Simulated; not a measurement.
KCaBr₃ (Cm) from a database of computed structures, relaxed with r2SCAN, was run under altered settings. All numbers are computed, without spin polarisation but where a row says otherwise.

```xyz
5
Lattice="4.0200 -4.0198 0.0325 4.0200 4.0198 0.0325 0.0315 0.0000 5.7172" Properties=species:S:1:pos:R:3 pbc="T T T"
K     7.9306    0.0000    5.2567
Ca    4.0447    0.0000    3.0328
Br    6.0401   -2.0285    3.1959
Br    4.1132    0.0000    0.2008
Br    6.0401    2.0285    3.1959
```

The base run's other keys:
```yaml
kpoints:
  mp_grid: { grid: [2, 2, 2] }
hamiltonian:
  xc: hse06
scf:
  occupations: { method: fixed }
  n_extra_bands: 5
```

It takes 12 iterations with 3679 plane waves at 420 eV and 6 k points, and leaves a mean stress of +0.45 GPa. The gap over this mesh is 5.157 eV. It ran on 4 threads of Arm Neoverse V2 (shared host).

Outcomes, with energy and stress as changes against the base:
```
                                  setting    outcome  ΔF (meV/atom)  Δ mean stress (GPa)  gap on the mesh (eV)  iterations  wall time
PBE hybrid, exx coeff 0.35, omega 0.1 1/Å  converged              –                 -0.1                 6.108          15       14 s
                  basis.ecutrho_ratio: 12  converged            0.0                  0.0                 5.157          13       13 s
```
A dash marks a value that wasn't obtained or can't be compared. Stress is positive in compression. The base took 11 s. The base's mesh is coarse for a hybrid, so its own values aren't converged.

- PBE hybrid, exx coeff 0.35, omega 0.1 1/Å. That is 35 % exact exchange, screened with ω = 0.1 1/Å, against HSE06's 25 % screened at 0.208 1/Å. The mean stress moves by -0.1 GPa and the gap on the mesh by +0.951 eV (to 6.108). Totals of different functionals aren't comparable. The program warns that on this mesh the truncation of the exchange isn't bounded, so part of the change can be an error of the mesh.

Within 1 meV an atom, 0.1 GPa and 0.005 eV of the base stay: basis.ecutrho_ratio: 12.

The runs are scalar-relativistic, without spin-orbit coupling.

The stress of a hybrid is loosely converged in these runs.

The meshes of the hybrids are coarse, so their gaps aren't converged to the digits shown.
